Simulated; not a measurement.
**Calculated quadrupolar parameters for Hf2Si2SeO7**

The cell is a structure deposited in the COD, relaxed with PBE at fixed cell and then changed (atom 6 (O) replaced by Se, ions relaxed).

Space group Cm (No. 8); a = 8.8745, b = 6.5725, c = 5.9632 Å, β = 132.22°.

| site | Wyckoff | site symmetry | x | y | z |
| --- | --- | --- | --- | --- | --- |
| Hf1 | 2a | m | 0.0086 | 0.5000 | 0.7622 |
| Hf2 | 2a | m | 0.0222 | 0.0000 | 0.0565 |
| Si3 | 2a | m | 0.4180 | 0.0000 | 0.1332 |
| Si4 | 2a | m | 0.0084 | 0.0000 | 0.5301 |
| O5 | 4b | 1 | 0.5575 | 0.6875 | 0.7463 |
| Se | 2a | m | 0.7025 | 0.0000 | 0.5655 |
| O8 | 2a | m | 0.3139 | 0.0000 | 0.2726 |
| O9 | 4b | 1 | 0.4541 | 0.8105 | 0.0047 |
| O10 | 2a | m | 0.1857 | 0.0000 | 0.5110 |
| O12 | 2a | m | 0.3175 | 0.5000 | 0.1667 |

One atom of each set is listed; the run and its k-mesh use a cell of 12 atoms with edges of 5.52, 5.52, 5.52 Å.

Level of theory: DFT, PBE, plane waves and PAW (field gradients read without the response of the frozen cores, which leaves them typically 4 to 6 % off), scalar-relativistic, 420 eV cutoff, Γ-centred 5×5×5 k-points, Fermi–Dirac smearing 0.02 eV.

C_Q = eQV_zz/h, which is 24.18 MHz for Q = 1 b and V_zz = 10²¹ V/m²; η = (V_xx − V_yy)/V_zz.

Hf-177: I = 7/2, Q = 3365 mb; ¹⁷O: I = 5/2, Q = -25.58 mb. Q values from Pyykkö, Mol. Phys. 116, 1328 (2018).

Q: What field gradients does the calculation give at each kind of site?

A: 

| site | atoms | first shell | V_xx, V_yy, V_zz (10²¹ V/m²) | η | C_Q (MHz) |
| --- | --- | --- | --- | --- | --- |
| Hf1 | 1 | 7 O at 2.11–2.19 Å, 1 Se at 2.66 Å | 0.55, 7.67, -8.22 | 0.87 | -669 |
| Hf2 | 1 | 7 O at 1.97–2.41 Å, 1 Se at 2.34 Å | 7.53, 23.7, -31.3 | 0.52 | -2545 |
| Si3 | 1 | 3 O at 1.60–1.61 Å, 1 Se at 2.07 Å | -0.80, -3.99, 4.80 | 0.66 | – |
| Si4 | 1 | 4 O at 1.62–1.65 Å | -0.045, -2.58, 2.63 | 0.97 | – |
| O5 | 2 | 1 Si at 1.62 Å, 1 Hf at 2.11 Å; also 1 Hf at 2.41 Å | -0.13, -4.79, 4.91 | 0.95 | -3.04 |
| Se | 1 | 1 Si at 2.07 Å, 1 Hf at 2.34 Å; also 1 Hf at 2.66 Å, 1 Si at 2.86 Å | 4.66, 9.94, -14.60 | 0.36 | – |
| O8 | 1 | 1 Si at 1.61 Å, 2 Hf at 1.97–2.18 Å | -2.29, -2.93, 5.21 | 0.12 | -3.23 |
| O9 | 2 | 1 Si at 1.60 Å, 2 Hf at 2.09–2.19 Å | 1.28, 5.57, -6.85 | 0.63 | 4.24 |
| O10 | 1 | 1 Si at 1.65 Å, 2 Hf at 2.04–2.16 Å | -1.32, -3.33, 4.65 | 0.43 | -2.88 |
| O12 | 1 | 1 Si at 1.62 Å, 2 Hf at 2.11–2.31 Å | -0.97, -4.65, 5.62 | 0.65 | -3.47 |

At O10 and O12 V_zz points along its shortest bond, to Si (within 7°) in each case.

Si, Se have no stable isotope with a ground-state quadrupole moment in the table, so no C_Q is given.

The substituted crystal keeps its parent's cell, where the PBE pressure is 31 GPa (principal stresses up to 48 GPa in size), so with PBE the cell would grow if it were relaxed. Without spin–orbit coupling the gradients at and beside Hf can be off by some per cent, at some sites by more. Where η is near 1 the sign of V_zz means little.

The relaxation (9 steps) took 77 s of wall time (77 s of CPU time) and 0.69 GiB at its peak, on 1 thread of AMD EPYC 9R45 (Zen 5) (x86_64; 16 cores open to the job, memory cap 3.0 GiB, no GPU), a shared host with a load of 0.2 a core.
